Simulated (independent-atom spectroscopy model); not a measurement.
# Photoelectron survey of SmC₂

Material: SmC₂, density 6.395 g/cm³ (from a DFT-relaxed cell). Simulated survey. Each area is atoms × Dirac-Hartree-Slater cross section × dipole angular factor (unpolarised light) × TPP-2M mean free path, with flat transmission and tabulated elemental binding energies, so there are no chemical shifts. The TPP-2M gap parameter is set to 0, which shortens the paths if the solid is an insulator. Listed are full shells bound by more than 14 eV, with kinetic energy above 150 eV and area above 1 % of the strongest (a doublet is listed only if both partners pass the cuts on binding and kinetic energy, and then whole if its stronger partner passes 1 %); Auger lines and the 2s levels of N, O and F are left out, and shallow levels are bands in real solids.

Conditions: photon energy 1486.7 eV, 54.7° between source and analyser.

Peaks as binding energy (eV) (assignment, relative intensity): 21.3 (Sm 5p, 4.7), 37.4 (Sm 5s, 1.6), 129.0 (Sm 4d, 53.9), 247.4 (Sm 4p3/2, 19.8), 265.6 (Sm 4p1/2, 9.1), 284.2 (C 1s, 10.7), 347.2 (Sm 4s, 7.5), 1083.4 (Sm 3d5/2, 100.0), 1110.9 (Sm 3d3/2, 66.1).

Problem. How do the shares of the listed intensity compare with the atomic fractions?

Solution. Sm: 96.1 % of the intensity, 33.3 % of the atoms; C: 3.9 % of the intensity, 66.7 % of the atoms. Subshell cross sections and mean free paths differ from peak to peak.
